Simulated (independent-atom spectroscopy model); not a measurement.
Simulated ion backscattering from a thin film (Rutherford cross sections with L'Ecuyer screening, mean atomic weights, no energy loss or resonances); ideal resolution, and atoms about as light as the ion give no peak. Conditions: 2 MeV ⁴He ions, scattering angle 170°.

**Question.** Every element of the compound shows at least one peak. Which elements are present, and in what ratio?

| energy (keV) | relative intensity |
| --- | --- |
| 147 | 0.38 |
| 856 | 41.2 |
| 1617 | 100.0 |

In this model the signal per atom, relative to the largest, is 0.00376 for the peak at 147, 0.0687 for the peak at 856, 1.00 for the peak at 1617.

**Answer.** LiAsF₆. Assignments: 147 Li, 856 F, 1617 As. Intensity over signal per atom gives Li 0.38/0.00376 ≈ 100, F 41.2/0.0687 ≈ 600, As 100.0/1.00 ≈ 100, in the ratio 1 : 6 : 1.
